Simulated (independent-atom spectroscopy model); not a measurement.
**X-ray reflectivity of CuO / InP / Pd / Hf / Si**

Model calculation of the specular X-ray reflectivity by Parratt recursion with Névot-Croce roughness and Henke factors; no beam divergence or background; θ is the grazing angle of incidence, not 2θ. Photon energy 8047.8 eV; layers from the top.

```csv
layer,density (g/cm³),thickness (nm),roughness of its top (nm)
CuO,5.39,3.34,0.48
InP,4.16,1.83,0.54
Pd,11.45,5.54,0.61
Hf,12.89,4.3,0.2
Si,2.33,substrate,0.6
```

| θ (°) | log₁₀ R |
| --- | --- |
| 0.1 | -0.01 |
| 0.15 | -0.01 |
| 0.2 | -0.02 |
| 0.25 | -0.03 |
| 0.3 | -0.05 |
| 0.35 | -0.09 |
| 0.4 | -0.19 |
| 0.45 | -0.43 |
| 0.5 | -0.90 |
| 0.55 | -1.40 |
| 0.6 | -1.79 |
| 0.65 | -2.65 |
| 0.7 | -2.61 |
| 0.75 | -1.94 |
| 0.8 | -1.78 |
| 0.85 | -1.86 |
| 0.9 | -2.16 |
| 0.95 | -2.76 |
| 1 | -3.40 |
| 1.05 | -2.92 |
| 1.1 | -2.72 |
| 1.15 | -2.78 |
| 1.2 | -3.03 |
| 1.25 | -3.44 |
| 1.3 | -3.78 |
| 1.35 | -3.87 |
| 1.4 | -4.07 |
| 1.45 | -4.82 |
| 1.5 | -4.91 |
| 1.55 | -4.03 |
| 1.6 | -3.74 |
| 1.65 | -3.70 |
| 1.7 | -3.85 |
| 1.75 | -4.22 |
| 1.8 | -4.80 |
| 1.85 | -4.76 |
| 1.9 | -4.44 |
| 1.95 | -4.36 |
| 2 | -4.50 |
| 2.05 | -4.86 |

The reflectivity stays below one half from 0.45° on. Away from its ends the grid shows 4 minima deeper than 0.02 in log₁₀ R, and log₁₀ R is -4.9 at 2.05°.
